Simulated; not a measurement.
Input:

Input:
```yaml
crystal:
  lattice:
    - [2.9868390963, 0.0, 0.0]
    - [-1.4934195482, 2.5866785345, 0.0]
    - [0.0, 0.0, 40.0]
  periodic: [true, true, false]
  atoms:
    - { symbol: O, position: [0.0, 0.0, 0.4153935235] }
    - { symbol: Ti, position: [0.3333333333, 0.6666666667, 0.4384112015] }
    - { symbol: N, position: [0.6666666667, 0.3333333333, 0.4691391902] }
    - { symbol: Ti, position: [0.0, 0.0, 0.5] }
    - { symbol: N, position: [0.3333333333, 0.6666666667, 0.5308608098] }
    - { symbol: Ti, position: [0.6666666667, 0.3333333333, 0.5615887985] }
    - { symbol: O, position: [0.0, 0.0, 0.5846064765] }
kpoints:
  mp_grid: { grid: [24, 24, 1] }
hamiltonian:
  xc: r2scan
  dispersion: d4
  pseudopotentials: { kind: paw }
scf:
  occupations: { method: gaussian, width: 0.05 }
checkpoint: { read: metal.run }
output: { write_density: true, elf: true, volumetric_format: npy }
```

Output (shortened):

```
Pseudopotential: O, paw, valence charge 6
Pseudopotential: Ti, paw, valence charge 12
Pseudopotential: N, paw, valence charge 5
Functional definition: r2SCAN
Crystal: 7 atoms, lattice volume = 309.040 Å³
Basis set: ecut = 500 eV, 8017 PW (Γ), exchange–correlation on 96×96×1200 points (64 copies of the dense FFT grid, shifted against one another)
Bands: 43, of which v1, the nominal top of the filled ones, is band 29 counted from 1 (28 counted from 0)
Symmetry: 12 space group operations
Space group: P-3m1 (ITA 164), of the structure as read, at distance tolerance 6.8e-5 Å
k-points: 61 of 576
Stability of the state it starts from, as read at its close in the unpolarized treatment …
iter 1 solved again at ethr=3.05e-7 eV; its pass at ethr=3.10e-3 eV (dr2=1.77e-4 eV) is discarded
SCF iter   1: F=—  HF=-9432.428210 eV  |F-HF|=—  |Δ(HF+E_count)|=         —  Δρ=1.48e-6  dr2=4.50e-9  dr2_τ=7.44e-10  ethr=3.05e-7  ⟨swp⟩=6.1  Hψ=28682  notcnv=0
preconditioner: auto → LDOS
SCF iter   2: F=—  HF=-9432.428017 eV  |F-HF|=—  |Δ(HF+E_count)|=   1.93e-4  Δρ=2.42e-6  dr2=1.65e-8  dr2_τ=2.18e-9  ethr=7.75e-12  ⟨swp⟩=16.0  Hψ=17384  notcnv=0
SCF iter   3: F=-9432.428017 eV  HF=-9432.428017 eV  |F-HF|=1.32e-9  |Δ(HF+E_count)|=   1.81e-9  Δρ=9.03e-7  dr2=1.67e-9  dr2_τ=2.64e-10  ethr=7.75e-12  ⟨swp⟩=2.1  Hψ=7728  notcnv=0
SCF 1 converged in 3 iterations: F = -9432.428017 eV  dr2 = 1.67e-9
SCF converged after 3 iterations
Free energy (F): -9432.428017 eV
Harris-Foulkes:  -9432.428017 eV  (|F-HF|=1.32e-9)
Internal energy: -9432.425325 eV  (E = F + TS)
E sigma→0 (E₀):  -9432.426671 eV
Entropy (-TS):   -0.002692 eV (-0.385 meV/atom)
Fermi energy:    -5.470140 eV
--- Per-component energies (eV) ---
  E_band       = -1611.658197
  E_kinetic    = 1442.424244
  E_local      = -292199.313588  (includes V_loc(G=0)·N_el)
  E_nonlocal   = 197.388719
  E_hartree    = 145166.112716
  E_xc         = -551.794090
  E_vxc        = -788.759877  (∫ρ·V_xc dr)
  E_paw        = -3743.884593  (= ΣΔE_a)
  E_vpaw       = -646.796837  (= ΣTr[D̂ρ^β])
  E_aug_tail   = 0.002487  (compensation charges beyond the density's cutoff)
  E_vtau       = 51.176051  (kinetic-family band-sum trace: ∫τ·v_τ [+ j·A + Jᵃ·Aᵃ] dr)
  E_ewald      = 140258.088878
  E_disp       = -0.566715  (pairwise vdW)
  E_core_change = -0.883382  (= ΣΔE_core)
  E_smearing   = -0.002692  (= −TS)
  E_closure    =  0.000000  (closes the sum)
  Σ components = -9432.428017   (vs F -9432.428017, Δ=0.00e0)
  [band-id]    e_kinetic+e_local+e_nonlocal+2·e_hartree+e_vxc+e_vpaw+e_augmentation_tail+e_vtau = -1611.653370   (vs E_band -1611.658197, Δ=4.83e-3)
--- Band table (eV; the first three rows and the last of 61) ---
  k-point 0: bands = ["-66.4390", "-66.4376", "-65.6893", "-41.7695", "-41.7069", "-41.3972", "-41.3972", "-41.3968", "-41.3968", "-40.9296", "-40.7004", "-40.7004", "-26.3746", "-26.3440", "-23.1093", "-21.9125", "-13.3805", "-12.0153", "-11.8769", …
  k-point 1: bands = ["-66.4378", "-66.4364", "-65.6882", "-41.7663", "-41.7051", "-41.4079", "-41.4072", "-41.3992", "-41.3987", "-40.9277", "-40.7090", "-40.7022", "-26.3608", "-26.3316", "-23.0937", "-21.9186", "-13.3597", "-12.0342", "-11.8608", …
  k-point 2: bands = ["-66.4342", "-66.4329", "-65.6849", "-41.7571", "-41.6999", "-41.4399", "-41.4367", "-41.4051", "-41.4044", "-40.9225", "-40.7341", "-40.7075", "-26.3212", "-26.2959", "-23.0468", "-21.9358", "-13.2996", "-12.0636", "-11.8139", …
  k-point 60: bands = ["-66.3571", "-66.3571", "-65.6141", "-41.8462", "-41.8328", "-41.7458", "-41.7458", "-41.5687", "-41.5687", "-41.0281", "-41.0281", "-40.8463", "-25.7367", "-25.7366", "-21.8224", "-21.8224", "-12.6573", "-12.1899", "-12.1899", …
  the weakly bound empty levels are not read free of the cell's end (no_gap_told)
```

Cost: around 90 core-seconds (rough) on shared cores.

The layer was typed in or built on a layer type; whether it exists free-standing was not checked. Symmetry was held in the r²SCAN+D4 relaxation; whether a distortion lowers the energy is not shown. The run is not spin-polarised. Without spin polarisation and U, an open-shell compound can come out a false metal.

Potentials: the later of the program's two PAW sets.

The program is a plane-wave DFT code.
